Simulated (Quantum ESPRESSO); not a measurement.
```yaml
crystal:
  lattice:
    - [4.58176, 0.00000, 0.00000]
    - [-2.29088, 3.96792, 0.00000]
    - [0.00000, 0.00000, 7.95716]
  atoms:
    - { symbol: Ba, position: [0.66667, 0.33333, 0.68554] }
    - { symbol: Ba, position: [0.33333, 0.66667, 0.31446] }
    - { symbol: H, position: [0.66667, 0.33333, 0.35467] }
    - { symbol: H, position: [0.33333, 0.66667, 0.64533] }
    - { symbol: H, position: [0.00000, 0.00000, 0.50000] }
    - { symbol: I, position: [0.00000, 0.00000, 0.00000] }
```
The cell was made here from a computed Materials Project entry: strained by -2 % along the unique axis and by +1 % across it, atoms relaxed (PBE without dispersion, pw.x of a modified build of Quantum ESPRESSO, symmetry kept). The parent is Ba2H3I in P-3m1; whether this form has been observed was not checked. Stability against distortions was not tested.

A lattice sum over point charges, one formal value an element (Ba +2, H -1, I -1), with no Sternheimer factor, costs far less than a self-consistent run. Taken along the main axis of each site's self-consistent tensor, it gives:

```tsv
site	V along that axis, point charges (a.u.)
Ba (atoms 1, 2)	0.006
I (atom 6)	0.004
```

Task: How do the values of a PBE PAW density (pw.x of Quantum ESPRESSO, JTH datasets) with the all-electron reconstruction of Petrilli and co-workers compare?

Result: 
```csv
site,"Vzz, PAW (a.u.)",PAW over point charges
Ba,0.514,88
I,0.503,120
```
  Cores are frozen. Ba, I had no test against all-electron runs. Spin–orbit coupling is left out, a limit on Ba, I.
